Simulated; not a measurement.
## A decomposition energy, worked out: Be2B3

Theory: DFT PBE, scalar-relativistic, plane waves, PAW. All cells share a 420 eV cutoff and Γ-centred k meshes spaced at most about 0.3 Å⁻¹ (about 0.25 or finer for metals, 2π included). No spin polarisation.

Energies over the elements count from the elements' standard structures at the same level, with no fitted energy shifts.

All energies are static (0 K, no zero-point motion).

A trial structure of Be2B3 (reached from: random cell; relaxed: space group P6/mmm (No. 191), a = 3.720 Å, c = 3.263 Å) has a formation energy of 0.359 eV/atom. It holds B–B nets (shortest 1.86 Å). At its composition the lowest mixture among the elements and 3 reference phases computed alike (others may be missing) consists of these:

| phase | source | ΔE_f (eV/atom) |
| --- | --- | --- |
| B (solid) | element | 0.000 |
| Be4B (P4/nmm) | COD | -0.016 |

Task: Write the balanced decomposition and find its energy per atom, per formula unit and per mole of formula units.

Result: Balancing Be and B gives 2 Be2B3 → 5 B + Be4B. The left side holds 10 atoms, and the products take 5/10 (B) and 5/10 (Be4B) of them. The mixture therefore lies at 5/10 × (0.000) + 5/10 × (-0.016) = -0.008 eV/atom. The reaction energy is -0.008 − (0.359) = -0.367 eV/atom. Times 5 atoms that is -1.835 eV per Be2B3, and times 96.485 it is -177 kJ per mole of Be2B3. Decomposition is downhill, so the trial structure is unstable against this mixture.
